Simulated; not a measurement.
AlB₂:
```cif
data_AlB2
_chemical_formula_sum 'Al1 B2'
_space_group_name_H-M_alt 'P6/mmm'
_space_group_IT_number 191
_space_group_name_Hall '-P 6 2'
_cell_length_a 2.99502
_cell_length_b 2.99502
_cell_length_c 3.26113
_cell_angle_alpha 90.000
_cell_angle_beta 90.000
_cell_angle_gamma 120.000
loop_
_atom_site_label
_atom_site_type_symbol
_atom_site_symmetry_multiplicity
_atom_site_Wyckoff_symbol
_atom_site_fract_x
_atom_site_fract_y
_atom_site_fract_z
_atom_site_occupancy
Al1 Al 1 a 0.00000 0.00000 0.00000 1
B1 B 2 d 0.33333 0.66667 0.50000 1
```

Relaxed with r²SCAN.

Question: Decompose the optical modes at the zone centre into irreducible representations, and say which are infrared and Raman allowed.

Answer: Point group 6/mmm: Γ_opt = A2u + B1g + E1u + E2g. Infrared: A2u, E1u. Raman: E2g.

Question: Assign frequencies (DFPT, r²SCAN in a plane-wave PAW code).

Answer: E1u 301, A2u 428, B1g 506, E2g 987 cm⁻¹.

Subscripts of B labels follow the axes of the standard setting.

Symmetry was held in the r²SCAN relaxation. As this level gives no gap, phonon frequencies hold no LO–TO term and depend on the k-mesh and smearing (Fermi–Dirac, 0.1 eV here).

Potentials: the earlier of the program's two PAW sets. The files were generated under PBE; for other functionals the program regenerates the frozen cores, and for LDA and PBEsol the local potential too.
